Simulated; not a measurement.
BaCaLaSbO6: field gradients at two levels of theory

Cell: a computed structure from the Materials Project (it need not be an observed phase).

Space group P-1 (No. 2); a = 6.0093, b = 6.0741, c = 8.5851 Å, α = 90.45°, β = 90.69°, γ = 90.16°.

```
site  Wyckoff  site symmetry       x       y       z
  Ba       2i              1  0.5050  0.5315  0.2508
  Ca       2i              1  0.9906  0.0399  0.2555
 La5       1c             -1  0.0000  0.5000  0.0000
 La6       1f             -1  0.5000  0.0000  0.5000
 Sb7       1d             -1  0.5000  0.0000  0.0000
 Sb8       1g             -1  0.0000  0.5000  0.5000
  O9       2i              1  0.2317  0.1856  0.9342
 O10       2i              1  0.2722  0.6908  0.5259
 O13       2i              1  0.3097  0.7317  0.9589
 O14       2i              1  0.1765  0.2217  0.5564
 O17       2i              1  0.3868  0.9998  0.2261
 O18       2i              1  0.0630  0.4367  0.2719
```

One atom of each set is listed.

First run. Computed with an electronic-structure code: DFT, PBE, plane waves and PAW, scalar-relativistic, 420 eV cutoff, Γ-centred 4×4×3 k-points, Fermi–Dirac smearing 0.02 eV.

```csv
site,V_zz (10²¹ V/m²),η
Ba,-4.92,0.99
Ca,-3.59,0.10
La5,-9.61,0.52
La6,-8.04,0.37
Sb7,-3.23,0.85
Sb8,-3.18,0.44
O9,7.69,0.07
O10,7.17,0.32
O13,7.41,0.38
O14,7.48,0.13
O17,7.51,0.07
O18,7.64,0.20
```

Second run. The same atoms and settings, except that the functional is r2SCAN and the cutoff is 500 eV.

(1) Given the first result, estimate the second.

## Answers

(1) 

```csv
site,V_zz,η,change of V_zz
Ba,-5.12,1.00,-0.20
Ca,-3.69,0.11,-0.10
La5,-9.95,0.53,-0.34
La6,-8.53,0.38,-0.49
Sb7,-3.38,0.86,-0.15
Sb8,-3.30,0.48,-0.12
O9,7.79,0.06,+0.10
O10,7.23,0.33,+0.06
O13,7.46,0.39,+0.05
O14,7.55,0.12,+0.07
O17,7.60,0.07,+0.09
O18,7.73,0.20,+0.09
```

The largest change of V_zz is on La6, from -8.04 to -8.53. In per cent, |V_zz| changes by +4 on Ba, +3 on Ca, +3 to +6 on La, +4 to +5 on Sb, +1 on O (all sites that start above 0.5).

Without spin–orbit coupling (the program notes it for Ba, La and Sb) the gradients can shift by some per cent, and by up to a factor of two, as the program warns. With these PAW files V_zz is typically within 2 to 3 % of all-electron values, but misses above 10 % occur on Sb.
For the second run: The largest force is 0.5 eV/Å, so the atoms aren't at the calculated equilibrium and relaxing them would move these values.

Cost: of two timed runs behind this (inputs of 20 atoms), the shorter took 89 s of wall time and the longer 2.5 min, on 2 threads of Intel Xeon at 2.5 GHz (Skylake/Cascade Lake). Launch command: `dft run input.yaml --threads 2 --pin off --max-ram 5120MiB --backend cpu --events-out ev --progress --plain --runs-dir out`. The hosts were shared, and the program was a development build.
